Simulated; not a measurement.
ZnSiP2 (chalcopyrite, space group No. 122) at seven volumes, DFT-PBEsol with PAW potentials, shape and atoms relaxed at each. One row is withheld.

```tsv
V (Å³/atom)	P (GPa)	gap on the k-mesh (eV)
17.024	10.76	0.92
17.585	6.57	1.01
18.147	3.02	1.09
18.708	0.00	1.16
19.269	-2.57	1.23
19.830	-4.74	1.29
20.392	?	?
```

Question: Fit the shown pressures and predict the withheld one.

Answer: P = (3/2)B₀(x^(7/2) − x^(5/2))[1 + (3/4)(B′ − 4)(x − 1)] with x = (V₀/V)^(2/3). Least squares on the six rows gives V₀ = 18.708 Å³/atom, B₀ = 92.6 GPa, B′ = 4.41. At V = 20.392, x = 0.9442 and P = -6.60 GPa. The run itself gave -6.58 GPa.

Question: Do the same for the gap.

Answer: A parabola in y = ln(V/V₀) gives E_g = 1.16 + (2.3)y + (-2)y² eV; at y = 0.0862 that is 1.35 eV. The run gave 1.35 eV.

Space group I-42d (chalcopyrite). Symmetry was held in the PBEsol relaxation.

Potentials: the later of the program's two PAW sets.
